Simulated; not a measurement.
Sc3InN, first-principles data

Sc3InN:
Space group Pm-3m (No. 221); a = b = c = 4.416 Å, α = β = γ = 90.00°

| atom | site | symmetry | x | y | z |
|---|---|---|---|---|---|
| In | 1a | m-3m | 0.0000 | 0.0000 | 0.0000 |
| N | 1b | m-3m | 0.5000 | 0.5000 | 0.5000 |
| Sc | 3c | 4/mm.m | 0.0000 | 0.5000 | 0.5000 |

Space group Pm-3m (No. 221), anti-perovskite; conventional cell a = b = c = 4.416 Å, α = β = γ = 90.00°.

Method: PBEsol (plane waves, PAW). Geometry: relaxed at this level of theory. Other levels are named where they apply.

**Cell and energy**

```json
{
  "volume_per_atom": "17.22 Å³",
  "density": "5.09 g/cm³",
  "Formation energy from the elements (no fitted shifts)": "-1232 meV/atom"
}
```

**Electronic structure**

```json
{
  "electronic_character": "metallic (no gap)",
  "Density of states at the Fermi level": "0.46 states/eV per atom (mean over ±0.08 eV)",
  "Gap with spin–orbit coupling": "none (metallic)"
}
```

**Mechanics**

```json
{
  "Bulk modulus (Birch–Murnaghan fit)": "115 GPa",
  "Pressure derivative B′": "4.2",
  "Elastic constants (relaxed ions, GPa)": "C11 = 233, C12 = 55.8, C44 = 89.1",
  "mechanical_stability": "stable (all eigenvalues of C positive)",
  "hill_bulk_and_shear_moduli": "115 and 88.8 GPa",
  "Young's modulus": "212 GPa",
  "Poisson's ratio": "0.19",
  "debye_temperature_from_the_elastic_constants": "531 K"
}
```

**Charges**

```json
{
  "bader_charges": "In -2.04, N -2.00, Sc +1.35 e"
}
```

The workflow started from an entry of the Crystallography Open Database (COD). Whether it is the stable phase at ambient conditions was not checked. The PBEsol relaxation kept the symmetry of its start; whether a distortion lowers the energy is not shown. The run is not spin-polarised. With an odd number of electrons in the cell and no spin polarisation, the count alone makes it a metal. As this level gives no gap, shear constants depend on the k-mesh and smearing (Fermi–Dirac, 0.1 eV here). The references are the lowest solids computed at this level, not always the standard phases (solids in place of the gases). Scalar-relativistic: spin–orbit coupling is off unless named, which matters more the heavier the elements.

Potentials: the later of the program's two PAW sets.
